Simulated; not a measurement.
Pr:
```
Pr
1.0
    3.14675     0.00000     0.00000
   -1.57337     2.72516     0.00000
    0.00000     0.00000     7.37840
Pr
3
Cartesian
 -1.24581   2.15781   6.14866
  0.32756   0.56735   3.68920
  2.49163   0.00000   1.22973
```
The run started spin-polarised and ended ferromagnetic.

Relaxed with LDA. Special points in fractions of this cell's reciprocal vectors: Γ (0.000, 0.000, 0.000); M (0.500, 0.000, 0.000); K (0.333, 0.333, 0.000); A (0.000, 0.000, 0.500); L (0.500, 0.000, 0.500); H (0.333, 0.333, 0.500).

Task: List the band energies nearest the Fermi level at these points for DFT-LDA with PAW potentials.

Result: In eV from the Fermi level; about four levels below and three above (degenerate sets whole), none deeper than 8.9 eV; points with the same levels are listed once.

| k | below | above |
|---|---|---|
| Γ ↑ | -0.35 -0.35 -0.32 -0.10 | 0.00 0.00 0.05 |
| M ↑ | -0.51 -0.29 -0.28 -0.12 | 0.09 0.10 0.12 |
| K ↑ | -0.32 -0.30 -0.30 -0.05 | 0.01 0.01 0.15 0.15 |
| A ↑ | -0.41 -0.41 -0.25 -0.02 | 0.02 0.02 0.18 0.18 0.18 |
| L ↑ | -0.36 -0.30 -0.05 -0.01 | 0.03 0.09 0.23 |
| H ↑ | -0.19 -0.19 -0.17 -0.11 -0.11 | 0.02 0.29 0.29 |
| Γ ↓ | -2.18 -1.65 -1.65 | 0.11 0.24 0.24 |
| M ↓ | -2.19 -1.80 -1.24 -0.90 | 0.27 0.58 0.70 |
| K ↓ | -1.80 -1.75 -1.75 | 0.43 0.54 0.62 0.62 |
| A ↓ | -1.64 -1.64 -1.59 | 0.11 0.11 0.13 |
| L ↓ | -2.51 -1.66 -1.41 -0.40 | 0.13 0.45 0.50 |
| H ↓ | -1.71 -1.71 -0.01 | 0.18 0.18 0.43 |

Space group P3_221. The first step of the workflow began from a Materials Project structure, measured or hypothetical; the Crystallography Open Database copy checked does not list it. It is not the phase usual at ambient conditions (space group No. 194). The LDA relaxation kept the symmetry of its start; whether a distortion lowers the energy is not shown. Magnetic state: ferromagnetic, the only order run, not a proven ground state. Caveat: open 4f shells can settle in a state that is not the lowest. No Hubbard U is applied. Scalar-relativistic: spin–orbit coupling is off unless named, which matters more the heavier the elements.

Potentials: the later of the program's two PAW sets.
